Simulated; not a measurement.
GeBCN in space group R3m (No. 160; B on 3a, N on 3a, Ge on 3a, C on 3a) at seven volumes, DFT-PBE with PAW potentials, shape and atoms relaxed at each. One row is withheld.

```tsv
V (Å³/atom)	P (GPa)
8.224	26.11
8.495	16.06
8.766	7.41
9.037	-0.01
9.308	?
9.580	-11.85
9.851	-16.54
```

Fit the shown pressures and predict the withheld one.

Third-order Birch–Murnaghan: P = (3/2)B₀(x^(7/2) − x^(5/2))[1 + (3/4)(B′ − 4)(x − 1)] with x = (V₀/V)^(2/3). Least squares on the six rows gives V₀ = 9.037 Å³/atom, B₀ = 228.6 GPa, B′ = 4.07. At V = 9.308, x = 0.9805 and P = -6.36 GPa. The run itself gave -6.39 GPa.

The start of the workflow was typed in or built on a structure type; neither database checked (COD, Materials Project) lists it. Its standing as an ambient phase is unchecked. The cell was relaxed with PBE under the symmetry of its start; whether a distortion lowers the energy is not shown. Its formation energy is positive at this level, so the cell may be metastable or incomplete.

Potentials: the earlier of the program's two PAW sets.
